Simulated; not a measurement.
In DFT-PBEsol with PAW potentials, Si in the hexagonal phase (P6_3/mmc; Si on 4f) relaxes to a = 3.825 Å, c = 6.324 Å. Si has 4 nearest neighbours from 2.35 Å (tetrahedral).

The Kohn–Sham gap is 0.30 eV (indirect). The valence maximum lies at Γ and the conduction minimum at M (3 equivalent valleys). HSE06 on the same cell gives 0.96 eV. Electrons at the band edge weigh 0.11, 1.1, 1.1 mₑ (principal values).

The bulk modulus is 93.7 GPa. The relaxed-ion elastic constants in GPa are C11 = 186, C12 = 54.2, C13 = 38.9, C33 = 211, C44 = 47.1. The elastic constants imply a Debye temperature near 619 K. Perturbation theory gives ε∞ = 13.0 (xx = yy), 14.1 (zz).

The first step of the workflow began from a Materials Project structure, measured or hypothetical; the Crystallography Open Database copy checked does not list it. It is not the phase usual at ambient conditions (space group No. 227). The PBEsol relaxation kept the symmetry of its start; whether a distortion lowers the energy is not shown.

Potentials: the earlier of the program's two PAW sets. The files were generated under PBE; for other functionals the program regenerates the frozen cores, and for LDA and PBEsol the local potential too.
